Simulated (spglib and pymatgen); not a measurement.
**GaP structure problem**

A powder of GaP is hexagonal.

Simulated powder pattern, Cu Kα, λ = 1.54184 Å (kinematic, ideal powder, no thermal factors, no anomalous dispersion; the 18 strongest lines at most, above 1 %, up to 2θ = 90°):

| 2θ (°) | I/Imax (%) |
|---|---|
| 26.80 | 81 |
| 28.18 | 54 |
| 30.35 | 100 |
| 39.28 | 33 |
| 47.32 | 65 |
| 51.25 | 68 |
| 55.22 | 10 |
| 55.99 | 45 |
| 57.26 | 16 |
| 63.13 | 7.7 |
| 65.27 | 2.2 |
| 72.32 | 23 |
| 75.62 | 7.7 |
| 77.37 | 13 |
| 78.25 | 4.8 |
| 81.28 | 16 |
| 82.54 | 7.0 |
| 88.08 | 10 |

Task: Index the lines and give the lattice centring and cell parameters.

Result: Centring P, a = b = 3.8417 Å, c = 6.3329 Å, α = β = 90.00°, γ = 120.00°. Lines: 26.80° (1 0 -1 0), 28.18° (0002), 30.35° (1 0 -1 1), 39.28° (1 0 -1 2), 47.32° (1 1 -2 0), 51.25° (1 0 -1 3), 55.22° (2 0 -2 0), 55.99° (1 1 -2 2), 57.26° (2 0 -2 1), 63.13° (2 0 -2 2), 65.27° (1 0 -1 4), 72.32° (2 0 -2 3), 75.62° (2 1 -3 0), 77.37° (2 1 -3 1), 78.25° (1 1 -2 4), 81.28° (1 0 -1 5), 82.54° (2 1 -3 2), 88.08° (3 0 -3 0). The structure behind the pattern has space group P6₃mc (No. 186); the lines alone need not fix it.

Coordinates from mp-8882 of the Materials Project (computed, not measured). (spglib and pymatgen; tolerance 0.01 Å.)
